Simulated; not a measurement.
**Calculated with an electronic-structure code: Ba3RhO, settings compared**

Run with:

```bash
dft run input.yaml --threads 1 --pin off --max-ram 2560MiB --backend cpu --events-out ev --progress --plain --runs-dir out
```

The input file (plane waves):

```yaml
crystal:
  lattice:
    - [0.0, 7.48237097, 0.0]
    - [7.48237097, 0.0, 0.0]
    - [3.74118599, 3.74118599, -5.29107788]
  atoms:
    - { symbol: Ba, position: [0.25, 0.22778, 0.5] }
    - { symbol: Ba, position: [0.75, 0.77222, 0.5] }
    - { symbol: Ba, position: [0.26133, 0.26133, 0.97734] }
    - { symbol: Ba, position: [0.23867, 0.73867, 0.02266] }
    - { symbol: Ba, position: [0.73867, 0.73867, 0.02266] }
    - { symbol: Ba, position: [0.76133, 0.26133, 0.97734] }
    - { symbol: Rh, position: [0.25, 0.7501, 0.5] }
    - { symbol: Rh, position: [0.75, 0.2499, 0.5] }
    - { symbol: O, position: [0.0, 0.0, 0.0] }
    - { symbol: O, position: [0.5, 0.5, 0.0] }
  symmetry: { tolerance: 0.0003 }
kpoints:
  mp_grid: { grid: [4, 4, 4], shift: [0, 0, 0] }
magnetization:
  spin_polarized: false
scf:
  occupations: { method: fermi_dirac }
hamiltonian:
  pseudopotentials: { kind: paw }
  xc: r2scan
basis:
  ecutwfc: 500
output:
  forces: true
  stress: true
  eigenvalues: true
```

Origin of the cell: a known structure type with other elements, at an estimated volume, so it need not be a known compound.

The smearing width isn't typed, so it takes its default of 0.1 eV.

Output of this run (shortened):

```
SCF iter   1: F=—  HF=-49759.678888 eV  Δρ=1.42e-2  dr2=1.47e0  dr2_τ=1.63e-1
SCF iter   2: F=—  HF=-49760.066499 eV  Δρ=1.23e-2  dr2=5.42e-1  dr2_τ=1.00e-1
SCF iter   3: F=—  HF=-49760.030157 eV  Δρ=3.45e-3  dr2=8.84e-2  dr2_τ=2.06e-3
SCF iter   4: F=—  HF=-49760.019222 eV  Δρ=2.08e-3  dr2=1.71e-2  dr2_τ=1.72e-3
SCF iter   5: F=—  HF=-49760.018182 eV  Δρ=7.13e-4  dr2=2.27e-3  dr2_τ=5.72e-5
SCF iter   6: F=—  HF=-49760.018350 eV  Δρ=3.89e-4  dr2=8.88e-4  dr2_τ=4.80e-5
SCF iter   7: F=—  HF=-49760.018284 eV  Δρ=9.30e-5  dr2=4.80e-5  dr2_τ=6.51e-7
SCF iter   8: F=—  HF=-49760.018166 eV  Δρ=1.79e-5  dr2=2.07e-6  dr2_τ=1.36e-7
SCF iter   9: F=—  HF=-49760.018166 eV  Δρ=5.64e-6  dr2=2.29e-7  dr2_τ=1.39e-9
SCF iter  10: F=-49760.018166 eV  HF=-49760.018166 eV  Δρ=1.81e-6  dr2=1.90e-8  dr2_τ=4.64e-10
SCF 1 converged in 10 iterations: F = -49760.018166 eV  dr2 = 1.90e-8
SCF converged after 10 iterations
Free energy (F): -49760.018166 eV
Harris-Foulkes:  -49760.018166 eV  (|F-HF|=1.22e-8)
Internal energy: -49759.896228 eV  (E = F + TS)
E sigma→0 (E₀):  -49759.957197 eV
Entropy (-TS):   -0.121938 eV (-12.194 meV/atom)
Fermi energy:    10.406604 eV
--- Per-component energies (eV) ---
  E_band       = -792.189090
  E_kinetic    = 2518.284954
  E_local      = -7869.000334  (includes V_loc(G=0)·N_el)
  E_nonlocal   = 1151.867369
  E_hartree    = 2937.197357
  E_xc         = -1522.462543
  E_vxc        = -1726.155519  (∫ρ·V_xc dr)
  E_paw        = -39042.676275  (= ΣΔE_a)
  E_vpaw       = -842.545591  (= ΣTr[D̂ρ^β])
  E_aug_tail   = 0.003601  (compensation charges beyond the density's cutoff)
  E_vtau       = 100.949693  (kinetic-family band-sum trace: ∫τ·v_τ [+ j·A + Jᵃ·Aᵃ] dr)
  E_ewald      = -7932.729051
  E_core_change = -0.381305  (= ΣΔE_core)
  E_smearing   = -0.121938  (= −TS)
  Σ components = -49760.018166   (vs F -49760.018166, Δ=0.00e0)
--- Forces (eV/Å), atoms counted from 1 ---
  atom   1  Ba    -0.261573     0.000000    -0.000000
[… 4 lines left out …]
  atom   6  Ba    -0.000000    -0.000000     0.177119
  atom   7  Rh    -0.005188     0.000000    -0.000000
  atom   8  Rh     0.005188    -0.000000     0.000000
  atom   9  O      0.000000    -0.000000     0.000000
  atom  10  O     -0.000000    -0.000000     0.000000
  max |Σ_I F_I| component: 8.67e-19 eV/Å
--- Stress (GPa, compression-positive) ---
       -0.580863      -0.000000      -0.000000
       -0.000000      -0.509935       0.000000
       -0.000000       0.000000      -0.520949
  P = ⅓ Tr σ = -0.5372 GPa (-5.372 kbar)
```

The same input was run again with these changes:

1. `scf.convergence.dr2_threshold` default → 1.0e-06; `basis.ecutwfc` 500 → "600 eV"
2. `scf.occupations.method` fermi_dirac → cold; `scf.occupations.width` default → 0.025; `accuracy` default → high
3. `total_charge` default → 1; `accuracy` default → low; `scf.occupations.width` default → 0.15
4. `magnetization` { spin_polarized: false } → { spin_polarized: true, initial_magnetization: 15 }; `scf.max_iter` default → 80; typed moments: none

| run | end | SCF iterations | P (GPa) | max force component (eV/Å) | moment (μB) | ΔE(σ→0) (meV/atom) |
| --- | --- | --- | --- | --- | --- | --- |
| base | converged | 10 | -0.54 | 0.262 | – | 0 |
| 1 | converged | 9 | -0.54 | 0.262 | – | -0.64 |
| 2 | converged | 15 | -0.58 | 0.260 | – | 0.50 |
| 3 | converged | 11 | – | 0.261 | – | – |
| 4 | converged | 21 | -0.54 | 0.262 | 0.00 | 0.00 |

Energies are compared only where functional, datasets, charge and starting cell are the same.

Not properties of the system: run 3 (too coarse or loose: `accuracy` = low).

Caveats of the base run: no moments, though an odd count or open d shells may carry them.

Run 1: the SCF threshold is loose for forces.
Run 3: charged cell with a uniform background, whose pressure depends on convention.
Run 4: a starting moment was lost.

Time of the base run: 67 s on 1 thread of Arm Neoverse V1, with other jobs on the host, peak memory 1.6 GiB, from the program's own first density.
